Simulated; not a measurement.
According to DFT-r²SCAN with PAW potentials, Co$_{7}$W$_{6}$ in the trigonal phase (R-3m; Pearson symbol hR13) relaxes to a = 4.752 Å, c = 25.573 Å. Its formation energy from the elements is 0.096 eV/atom, with no fitted shifts.

Electronic character: metallic (no gap). The magnetic state found is ferromagnetic. The net moment is 0.79 μB per atom.

The start of the workflow was typed in or built on a structure type; neither database checked (COD, Materials Project) lists it. Whether it is the stable phase at ambient conditions was not checked. The r²SCAN relaxation kept the symmetry of its start; its stability against distortions is not shown here. Spin order of the final state: ferromagnetic, the only order run, not a proven ground state. Other orbital occupations within this spin state were not tried. For itinerant 3d metals, meta-GGAs of the SCAN family and hybrids are commonly reported to give too large moments. Axis ratios of metals converge slowly with the k-mesh, so a and c are less sure than the volume. The references are the lowest solids computed at this level, not always the standard phases. Scalar-relativistic: spin–orbit coupling is off unless named, which matters more the heavier the elements.

Potentials: the earlier of the program's two PAW sets.
